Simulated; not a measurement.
MnSO4 in space group Cmcm (No. 63; Mn on 4a, S on 4c, O on 8g, O on 8f) under volume change, the unnamed program at the r²SCAN level (PAW), shape and atoms relaxed at each volume.

```csv
V (Å³/atom),E − E(relaxed) (meV/atom),P (GPa),gap on the k-mesh (eV)
10.977,23.3,7.49,2.37
11.339,9.8,4.57,2.48
11.700,2.3,2.10,2.59
12.062,0.0,0.00,2.69
12.424,___,___,___
12.786,___,___,___
13.148,16.5,-4.46,2.93
```

Question: What belongs in the gaps?

Answer: 
- 12.424, E − E(relaxed) (meV/atom): 2.1
- 12.424, P (GPa): -1.77
- 12.424, gap on the k-mesh (eV): 2.78
- 12.786, E − E(relaxed) (meV/atom): 7.8
- 12.786, P (GPa): -3.25
- 12.786, gap on the k-mesh (eV): 2.86

Question: What does a third-order Birch–Murnaghan fit give for V₀, B₀ and B′?

Answer: V₀ = 12.06 Å³/atom, B₀ = 63.6 GPa, B′ = 4.7.

Question: How does the gap respond to pressure near equilibrium?

Answer: dE_g/d ln V ≈ 3.1 eV, so dE_g/dP = −(dE_g/d ln V)/B₀ ≈ -49 meV/GPa (for the gap sampled on this mesh).

The first step of the workflow began from a Materials Project structure, measured or hypothetical; the Crystallography Open Database files this formula in space group No. 63, but the cells were not matched. Its standing as an ambient phase is unchecked. The r²SCAN relaxation kept the symmetry of its start; whether a distortion lowers the energy is not shown. All rows are for ferromagnetic order, which is not the ground state: an antiferromagnetic order (alternate Mn sites) came out slightly lower in energy at nearly the same relaxed cell, and its gap and equation of state are not shown. The program gave a warning on the electronic state, which may not be the lowest. No Hubbard U is applied.

Potentials: the later of the program's two PAW sets.
